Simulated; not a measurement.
LaPt$_{2}$: single run

The input file (plane waves):

```yaml
crystal:
  lattice:
    - [0.0, 3.949537, 3.949537]
    - [3.949537, 0.0, 3.949537]
    - [3.949537, 3.949537, 0.0]
  atoms:
    - { symbol: Pt, position: [0.625, 0.625, 0.625] }
    - { symbol: Pt, position: [0.125, 0.625, 0.625] }
    - { symbol: Pt, position: [0.625, 0.625, 0.125] }
    - { symbol: Pt, position: [0.625, 0.125, 0.625] }
    - { symbol: La, position: [0.0, 0.0, 0.0] }
    - { symbol: La, position: [0.25, 0.25, 0.25] }
  symmetry: { tolerance: 0.0003 }
kpoints:
  mp_grid: { grid: [4, 4, 4], shift: [0, 0, 0] }
magnetization:
  spin_polarized: false
scf:
  occupations: { method: fixed }
  max_iter: 50
hamiltonian:
  pseudopotentials: { kind: paw }
  xc: r2scan
basis:
  ecutwfc: 500
output:
  forces: true
  stress: true
  eigenvalues: true
```

Launch command:

```bash
dft run input.yaml --threads 1 --pin off --max-ram 2560MiB --backend cpu --events-out ev --progress --plain --runs-dir out
```

Origin of the cell: a known structure type with other elements, at an estimated volume, so it need not be a known compound.

Output (shortened):

```
SCF iter   1: F=—  HF=-62683.350086 eV  Δρ=2.52e-2  dr2=1.85e0  dr2_τ=1.18e-1  defer=53
SCF iter   2: F=—  HF=-62683.269081 eV  Δρ=1.25e-2  dr2=1.97e-1  dr2_τ=1.14e-1  defer=55
SCF iter   3: F=—  HF=-62683.270555 eV  Δρ=4.20e-3  dr2=3.51e-2  dr2_τ=4.71e-4  defer=61
SCF iter   4: F=—  HF=-62683.266453 eV  Δρ=1.21e-3  dr2=2.38e-3  dr2_τ=3.00e-4  defer=62
SCF iter   5: F=—  HF=-62683.266149 eV  Δρ=3.57e-4  dr2=1.46e-4  dr2_τ=9.44e-6  defer=61
SCF iter   6: F=—  HF=-62683.266189 eV  Δρ=1.47e-4  dr2=2.75e-5  dr2_τ=6.65e-7  defer=59
SCF iter   7: F=—  HF=-62683.266368 eV  Δρ=3.47e-5  dr2=2.94e-6  dr2_τ=3.84e-8  defer=46
SCF iter   8: F=-62683.266368 eV  HF=-62683.266368 eV  Δρ=5.43e-6  dr2=3.37e-8  dr2_τ=1.45e-9
WARN: a fill by count may have filled part of one level: at k-index 6 the highest filled band, 18.510425 eV, and the lowest empty band, 18.510425 eV, stand 7.105e-15 eV apart, within the solve's uncertainty, 3.162e-4 eV. […]
SCF 1 converged in 8 iterations: F = -62683.266368 eV  dr2 = 3.37e-8
SCF converged after 8 iterations
Free energy (F): -62683.266368 eV
Harris-Foulkes:  -62683.266368 eV  (|F-HF|=1.85e-9)
Internal energy: -62683.266368 eV  (E = F + TS)
E sigma→0 (E₀):  -62683.266368 eV
[… 20 lines left out …]
  atom   2  Pt     0.000000     0.000000     0.000000
  atom   3  Pt     0.000000    -0.000000    -0.000000
  atom   4  Pt     0.000000    -0.000000     0.000000
  atom   5  La    -0.000000    -0.000000     0.000000
  atom   6  La    -0.000000     0.000000    -0.000000
  max |Σ_I F_I| component: 4.63e-18 eV/Å
--- Stress (GPa, compression-positive) ---
       -4.153575      -0.000000       0.000000
        0.000000      -4.153575       0.000000
        0.000000       0.000000      -4.153575
  P = ⅓ Tr σ = -4.1536 GPa (-41.536 kbar)
```

**Question.** What is wrong with this input?

**Answer.** It holds fixed occupations whatever the gap: `scf.occupations` typed as { method: fixed }. The calculation finished and met its thresholds. Its numbers aren't properties of the system.

The run took 7.2 s on 1 thread of AMD EPYC 7R13 Processor (Zen 3) (shared host), peak memory 0.95 GiB, from the program's own first density.
